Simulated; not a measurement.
LaN (zinc blende), relaxed and computed with several functionals (plane waves, PAW).

```
functional  a (Å)  gap (eV)  ΔH_f (eV/atom)  B₀ by P(V) fit (GPa)  electron conductivity mass (mₑ)
----------  -----  --------  --------------  --------------------  -------------------------------
PBE         5.613      1.17           -1.22                  86.1                             0.40
PBEsol      5.546      1.07           -1.28                  91.8                             0.39
r²SCAN          …         …               …                     …                                …
```

Q: What belongs in the gaps?

A: 
- r²SCAN, a (Å): 5.605
- r²SCAN, gap (eV): 1.51
- r²SCAN, ΔH_f (eV/atom): -1.43
- r²SCAN, B₀ by P(V) fit (GPa): 89.8
- r²SCAN, electron conductivity mass (mₑ): 0.40

Typed or built starts, not in the databases checked: LaN, zinc blende. All cells were relaxed under the symmetry of their starts (and spin orders); stability against distortions was not tested throughout. Spin–orbit coupling is left out wherever it is not named.

Potentials: the later of the program's two PAW sets.

The program is a plane-wave DFT code.

Formation energies count from the lowest solids of the elements computed at the same level, not from gases.
